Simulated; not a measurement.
TaS₂:
```cif
data_S4Ta2
_chemical_formula_sum 'Ta2 S4'
_space_group_name_H-M_alt 'P63/mmc'
_space_group_IT_number 194
_space_group_name_Hall '-P 6c 2c'
_cell_length_a 3.34063
_cell_length_b 3.34063
_cell_length_c 13.95068
_cell_angle_alpha 90.000
_cell_angle_beta 90.000
_cell_angle_gamma 120.000
loop_
_atom_site_label
_atom_site_type_symbol
_atom_site_symmetry_multiplicity
_atom_site_Wyckoff_symbol
_atom_site_fract_x
_atom_site_fract_y
_atom_site_fract_z
_atom_site_occupancy
Ta1 Ta 2 b 0.00000 0.00000 0.25000 1
S1 S 4 f 0.33333 0.66667 0.13796 1
```

Relaxed at zero pressure with PBE in a plane-wave PAW code.

Question: The volume is lowered by 6 % and shape and atoms relax at that volume. What pressure results, and how do the axes share the change?

Answer: 0.4 GPa; a -0.2 %, b -0.2 %, c -5.7 %; the energy rises by 1 meV/atom.

Question: Give the new structure.

Answer: 
Space group P6₃/mmc (No. 194); a = b = 3.3355 Å, c = 13.1537 Å, α = β = 90.00°, γ = 120.00°

| atom | site | symmetry | x | y | z |
|---|---|---|---|---|---|
| Ta | 2b | -6m2 | 0.0000 | 0.0000 | 0.2500 |
| S | 4f | 3m. | 0.3333 | 0.6667 | 0.1311 |

The phase is kept; no other phase was compared at this pressure.

Space group P6_3/mmc. The workflow started from a Materials Project entry (that database holds measured and hypothetical structures alike); the Crystallography Open Database files this formula in space group No. 194, but the cells were not matched. It is not the phase usual at ambient conditions (space group No. 164). Symmetry was held in the PBE relaxation; whether a distortion lowers the energy is not shown. The run is not spin-polarised. The volume lies over 15 % above that of the usual cell of this phase: another minimum, or an error of the functional. A crystal of weakly bound layers computed without a dispersion correction: the cell and the soft elastic constants depend strongly on that. Scalar-relativistic: spin–orbit coupling is off unless named, which matters more the heavier the elements.

Potentials: the later of the program's two PAW sets.
